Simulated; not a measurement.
Forces come from PBEsol in a PAW code: Langevin thermostat and barostat (NPT), 1000 K, steps of 1 fs. Computed, non-magnetic; the trajectory is short and the cell small, so nothing here is a converged average. The structure comes from a prototype and may be hypothetical.

```yaml
crystal:
  lattice:
    - [6.5116595068, 1.0e-10, 0.0]
    - [-3.2558297534, 5.6392625536, 0.0]
    - [0.0, 0.0, 8.1368842997]
  atoms:
    - { symbol: Li, position: [0.1666666667, 0.3333333333, -0.0312546726] }
    - { symbol: Li, position: [0.3333333333, 0.1666666667, 0.2187453274] }
    - { symbol: H, position: [0.1666666667, 0.3333333333, 0.2187546726] }
    - { symbol: H, position: [0.3333333333, 0.1666666667, 0.4687546726] }
    - { symbol: Li, position: [0.1666666667, 0.3333333333, 0.4687453274] }
    - { symbol: Li, position: [0.3333333333, 0.1666666667, 0.7187453274] }
    - { symbol: H, position: [0.1666666667, 0.3333333333, 0.7187546726] }
    - { symbol: H, position: [0.3333333333, 0.1666666667, 0.9687546726] }
    - { symbol: Li, position: [0.1666666667, 0.8333333333, -0.0312546726] }
    - { symbol: Li, position: [0.3333333333, 0.6666666667, 0.2187453274] }
    - { symbol: H, position: [0.1666666667, 0.8333333333, 0.2187546726] }
    - { symbol: H, position: [0.3333333333, 0.6666666667, 0.4687546726] }
    - { symbol: Li, position: [0.1666666667, 0.8333333333, 0.4687453274] }
    - { symbol: Li, position: [0.3333333333, 0.6666666667, 0.7187453274] }
    - { symbol: H, position: [0.1666666667, 0.8333333333, 0.7187546726] }
    - { symbol: H, position: [0.3333333333, 0.6666666667, 0.9687546726] }
    - { symbol: Li, position: [0.6666666667, 0.3333333333, -0.0312546726] }
    - { symbol: Li, position: [0.8333333333, 0.1666666667, 0.2187453274] }
    - { symbol: H, position: [0.6666666667, 0.3333333333, 0.2187546726] }
    - { symbol: H, position: [0.8333333333, 0.1666666667, 0.4687546726] }
    - { symbol: Li, position: [0.6666666667, 0.3333333333, 0.4687453274] }
    - { symbol: Li, position: [0.8333333333, 0.1666666667, 0.7187453274] }
    - { symbol: H, position: [0.6666666667, 0.3333333333, 0.7187546726] }
    - { symbol: H, position: [0.8333333333, 0.1666666667, 0.9687546726] }
    - { symbol: Li, position: [0.6666666667, 0.8333333333, -0.0312546726] }
    - { symbol: Li, position: [0.8333333333, 0.6666666667, 0.2187453274] }
    - { symbol: H, position: [0.6666666667, 0.8333333333, 0.2187546726] }
    - { symbol: H, position: [0.8333333333, 0.6666666667, 0.4687546726] }
    - { symbol: Li, position: [0.6666666667, 0.8333333333, 0.4687453274] }
    - { symbol: Li, position: [0.8333333333, 0.6666666667, 0.7187453274] }
    - { symbol: H, position: [0.6666666667, 0.8333333333, 0.7187546726] }
    - { symbol: H, position: [0.8333333333, 0.6666666667, 0.9687546726] }
kpoints:
  mp_grid: { grid: [3, 3, 2] }
hamiltonian:
  xc: pbesol
scf:
  occupations: { method: fermi_dirac, width: 0.086 }
md:
  ensemble: npt_langevin
  temperature: 1000
  timestep: 1.0
  n_steps: 40
  initial_velocities: maxwell_boltzmann
  seed: 9962
```

Run as `dft run input.yaml --threads 4 --pin off --max-ram 3686MiB --backend cpu --events-out ev --progress --plain --runs-dir out`. It took 2.4 min on 4 threads of Arm Neoverse V1 (shared host); peak host memory 0.8 GiB.

```csv
step,t (fs),T (K),free energy F from step 0 (meV/atom),kinetic energy (meV/atom),pressure (GPa),volume (Å³/atom),largest force (eV/Å)
0,0,969,0.0,125.2,0.90,9.34,0.00
1,1,953,2.1,123.2,0.92,9.34,0.23
2,2,923,8.3,119.3,1.00,9.34,0.48
3,3,785,17.7,101.5,0.99,9.34,0.73
4,4,726,29.3,93.8,1.13,9.34,0.97
5,5,625,41.7,80.8,1.21,9.34,1.17
6,6,544,53.7,70.3,1.32,9.34,1.37
7,7,476,63.3,61.5,1.40,9.34,1.50
8,8,425,69.9,55.0,1.44,9.34,1.51
9,9,426,73.3,55.1,1.50,9.34,1.50
10,10,426,73.5,55.1,1.50,9.34,1.44
11,11,484,71.8,62.6,1.54,9.34,1.32
12,12,533,70.0,68.9,1.57,9.34,1.19
13,13,556,68.6,71.9,1.57,9.34,1.10
14,14,536,67.9,69.3,1.53,9.34,1.24
15,15,594,68.2,76.7,1.63,9.34,1.39
16,16,578,69.9,74.8,1.65,9.34,1.55
17,17,552,72.6,71.4,1.66,9.34,1.65
18,18,555,75.5,71.8,1.72,9.34,1.65
19,19,565,78.3,73.0,1.78,9.34,1.56
20,20,569,81.3,73.6,1.81,9.34,1.55
21,21,547,84.8,70.7,1.82,9.34,1.61
22,22,530,88.3,68.5,1.83,9.34,1.60
23,23,504,91.5,65.2,1.83,9.34,1.57
24,24,501,94.3,64.7,1.87,9.34,1.52
25,25,484,96.2,62.6,1.89,9.34,1.53
26,26,497,96.8,64.2,1.94,9.34,1.60
27,27,503,96.2,65.0,1.95,9.34,1.60
28,28,509,94.9,65.7,1.95,9.34,1.53
29,29,503,93.5,65.1,1.92,9.34,1.44
30,30,573,92.4,74.0,2.00,9.34,1.36
31,31,590,92.0,76.3,2.00,9.35,1.32
32,32,600,92.8,77.6,2.00,9.35,1.37
33,33,592,95.0,76.5,2.00,9.35,1.47
34,34,599,97.9,77.4,2.03,9.36,1.57
35,35,584,99.9,75.5,1.99,9.36,1.58
36,36,578,100.0,74.7,1.93,9.37,1.51
37,37,579,98.3,74.9,1.84,9.38,1.48
38,38,577,94.8,74.6,1.72,9.39,1.54
39,39,578,90.2,74.7,1.59,9.40,1.49
40,40,656,85.3,84.8,1.56,9.40,1.37
```

The temperature starts at 969 K, is lowest at step 8 (425 K, 8 fs) and ends at 656 K. The thermostat hasn't had time to restore it. The atoms start on their lattice sites with kinetic energy alone, so much of it first passes into potential energy.

Positions (Å) and forces (eV/Å) at step 40:
```
cell (Å): 6.527 0.000 0.000; -3.264 5.653 0.000; 0.000 0.000 8.156
Li   0.299   1.797  -0.159    -0.701  -0.426  -0.545
Li   1.709   0.867   1.580    -0.363   0.410  -0.082
H    0.050   1.777   1.529    -0.024   0.110   0.812
H    1.847   1.259   4.006    -0.611  -0.313   0.044
Li   0.028   1.979   3.671     0.206  -0.288   0.135
Li   1.685   1.087   5.882    -0.237  -0.575  -0.476
H   -0.040   1.630   5.827    -0.016   0.000   0.121
H    1.866   0.718   7.814    -0.208   0.532  -0.030
Li  -1.342   4.612  -0.445    -0.315  -0.122  -0.085
Li  -0.041   3.653   1.635     0.277   0.368   0.268
H   -1.788   4.978   1.831     0.525  -1.207  -0.160
H    0.037   3.983   3.998     0.312  -0.558  -0.733
Li  -1.305   5.115   3.835    -0.434  -0.392  -0.134
Li   0.031   3.411   5.683     0.086   0.715   0.407
H   -1.430   4.671   5.745    -0.115   0.142   0.302
H    0.212   3.461   7.701    -0.065   0.645   0.280
Li   3.081   2.044  -0.606     0.525   0.012   1.087
Li   4.778   0.907   1.850    -0.099   0.089  -0.294
H    2.807   1.903   2.052     1.195   0.609  -0.272
H    4.883   0.981   3.773    -0.004   0.473  -0.106
Li   3.362   2.099   4.009    -0.035   0.020  -0.566
Li   4.769   0.816   6.188     0.254   0.472  -0.366
H    3.191   2.030   5.863     0.380   0.124  -0.098
H    4.799   1.208   8.106    -0.090  -0.263  -0.524
Li   1.730   4.618  -0.171    -0.317   0.227  -0.380
Li   3.254   3.749   1.664     0.145  -0.013   0.392
H    1.767   4.703   1.573    -0.504   0.091   0.299
H    3.349   3.975   3.561     0.195  -0.091   0.650
Li   1.914   4.972   3.975    -0.434  -0.604  -0.252
Li   3.374   3.970   5.839    -0.014   0.028  -0.105
H    1.621   4.750   5.771     0.165  -0.142   0.314
H    3.278   3.844   7.748     0.321  -0.073   0.096
```
